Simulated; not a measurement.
**Question.** BeSe (wurtzite, space group No. 186) is relaxed with the unnamed program at the PBEsol level (PAW). What lattice parameters of the conventional cell result?

**Answer.** a = 3.615 Å, c = 5.964 Å.

**Question.** Give the free coordinates with the occupied sites.

**Answer.** In one choice of origin and axes:

```
atom  site  symmetry       x       y       z
----  ----  --------  ------  ------  ------
Be      2b       3m.  0.6667  0.3333  0.4994
Se      2b       3m.  0.6667  0.3333  0.1256
```

**Question.** Is it a metal or does it have a gap at this level?

**Answer.** A gap of 3.09 eV, indirect.

Space group P6_3mc (wurtzite). The start of the workflow was typed in or built on a structure type; neither database checked (COD, Materials Project) lists it. COD files the formula under space group No. 216, so this cell is another polymorph or a model. Whether it is the stable phase at ambient conditions was not checked. The cell was relaxed with PBEsol under the symmetry of its start; of distortions, only those at the zone centre were tested. Scalar-relativistic: spin–orbit coupling is off unless named, which matters more the heavier the elements.

Potentials: the earlier of the program's two PAW sets. The files were generated under PBE; for other functionals the program regenerates the frozen cores, and for LDA and PBEsol the local potential too.
